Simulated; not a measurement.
ZnO:
```xyz
4
Lattice="3.1867 0.0000 0.0000 -1.5933 2.7598 0.0000 0.0000 0.0000 5.1526" Properties=species:S:1:pos:R:3 pbc="T T T"
Zn     1.5933     0.9199     0.0092
Zn     0.0000     1.8398     2.5855
O      1.5933     0.9199     3.2122
O      0.0000     1.8398     0.6359
```

Tensor components refer to the Cartesian frame of this cell.

**Question.** Give the high-frequency dielectric tensor and the Born effective charge tensors of the independent atoms from DFPT, plane-wave PAW LDA.

**Answer.** 
ε∞:
```
5.07  0.00  0.00
0.00  5.07  0.00
0.00  0.00  5.12
```
Z* of atom 1 (Zn), rows: field, columns: displacement, in e:
```
2.08  0.00  0.00
0.00  2.08  0.00
0.00  0.00  2.14
```
Z* of atom 3 (O), rows: field, columns: displacement, in e:
```
-2.08   0.00   0.00
 0.00  -2.08   0.00
 0.00   0.00  -2.14
```

Space group P6_3mc (wurtzite). The LDA relaxation kept the symmetry of its start; phonons on a q-mesh show no instability.

Potentials: the later of the program's two PAW sets.
